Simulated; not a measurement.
A generated cell, not matched to a known phase here, of Ta₃WC₄: C2/m (No. 12), mS16; a = 10.3862 Å, b = 3.1336 Å, c = 5.4542 Å, α = γ = 90.00°, β = 100.04°; C 4i (0.124, 0.000, 0.374); C 4i (0.375, 0.000, 0.124); Ta 4i (0.246, 0.000, 0.744); W 2d (0.000, 0.500, 0.500); Ta 2a (0.000, 0.000, 0.000). All values below come from r2SCAN (plane waves to 500 eV, PAW, scalar-relativistic). Element references, the lowest calculated here: C (R-3m), Ta (Im-3m), W (Im-3m).

Total energies (eV/atom, σ → 0; comparable only within this code, potentials and settings):

```json
[
 {"phase": "Ta3WC4 (C2/m)", "E (eV/atom)": "-5155.510"},
 {"phase": "C (R-3m)", "E (eV/atom)": "-251.667"},
 {"phase": "Ta (Im-3m)", "E (eV/atom)": "-9945.174"},
 {"phase": "W (Im-3m)", "E (eV/atom)": "-10398.254"}
]
```

**Question.** What is the formation energy of this C2/m form of Ta3WC4 from the elements?

**Answer.** E_f = -5155.510 − [3 × (-9945.174) + 1 × (-10398.254) + 4 × (-251.667)] / 8 = -0.45 eV/atom (-3.6 eV per formula unit).

A lower structure of this composition may exist.

Static energies, no anion corrections, no zero-point energy. Values are rounded to 0.01 eV/atom. Not shown to be the ambient phase of their composition (a lower form may be missing, and a cell relaxed within its start's symmetry can be a saddle point): Ta3WC4 (C2/m). Spin-orbit coupling is missing from these energies, which matters for elements this heavy. The compounds carry no spin polarisation. The relaxed primitive cell holds an odd number of electrons. A magnetic state may lie lower.
